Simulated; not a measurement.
Cr:
```yaml
crystal:
  lattice:
    - [-1.39416, 1.39416, 1.39416]
    - [1.39416, -1.39416, 1.39416]
    - [1.39416, 1.39416, -1.39416]
  atoms:
    - { symbol: Cr, position: [0.00000, 0.00000, 0.00000] }
```

Relaxed with LDA. Special points in fractions of this cell's reciprocal vectors: Γ (0.000, 0.000, 0.000); H (0.500, -0.500, 0.500); N (0.000, 0.000, 0.500); P (0.250, 0.250, 0.250).

### Question
List the band energies nearest the Fermi level at these points for DFT-LDA with PAW potentials.

### Answer
In eV from the Fermi level; at most four levels below and three above (degenerate sets whole), none deeper than 8.9 eV; … stands for higher levels left out; points with the same levels are listed once.

| k | below | above |
|---|---|---|
| Γ | -8.05 -1.03 -1.03 -1.03 | 1.17 1.17 … |
| H | -4.80 -4.80 | 2.70 2.70 2.70 … |
| N | -4.80 -2.73 | 1.20 1.33 … |
| P | -2.50 -2.50 -2.50 | … |

Space group Im-3m (bcc (W type)). The LDA relaxation kept the symmetry of its start. The workflow began spin-polarised and lost its moments. Textbook magnetic order: a spin-density-wave antiferromagnet, which this one-atom cell cannot hold; the levels are those of the non-magnetic state.

Potentials: the earlier of the program's two PAW sets. The files were generated under PBE; for other functionals the program regenerates the frozen cores, and for LDA and PBEsol the local potential too.
